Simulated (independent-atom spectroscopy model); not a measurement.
Calculated: specular X-ray reflectivity by Parratt recursion with Névot-Croce roughness and Henke factors; no beam divergence or background; θ is the grazing angle of incidence, not 2θ. Photon energy 8047.8 eV (λ = 1.5406 Å).

Task: A film of CeO₂ lies on SrTiO₃ (density 5.12 g/cm³, roughness 0.56 nm). What thickness, density and surface roughness give this curve?

(θ (°), log₁₀ R): (0.090, -0.03), (0.130, -0.05), (0.170, -0.07), (0.210, -0.09), (0.250, -0.13), (0.290, -0.19), (0.330, -0.34), (0.370, -0.76), (0.410, -1.05), (0.450, -1.37), (0.490, -1.61), (0.530, -1.68), (0.570, -1.96), (0.610, -2.13), (0.650, -2.12), (0.690, -2.32), (0.730, -2.55), (0.770, -2.52), (0.810, -2.58), (0.850, -2.83), (0.890, -2.92), (0.930, -2.86), (0.970, -2.99), (1.010, -3.21), (1.050, -3.20), (1.090, -3.17), (1.130, -3.34), (1.170, -3.51), (1.210, -3.45), (1.250, -3.47), (1.290, -3.65), (1.330, -3.76), (1.370, -3.69), (1.410, -3.74), (1.450, -3.92), (1.490, -3.98), (1.530, -3.92), (1.570, -3.99), (1.610, -4.16), (1.650, -4.19)

Result: The curve was made with thickness 28 nm, density 6.62 g/cm³ and roughness 0.32 nm. In a fit the fringe spacing fixes the thickness, the fringe contrast, and the critical angle where the film's is the higher one, the density, and the decay at high angle the roughness. Three successive clear minima on this grid, from 1.17° to 1.49°, give λ/(2Δsin θ) ≈ 28 nm without a refraction correction.
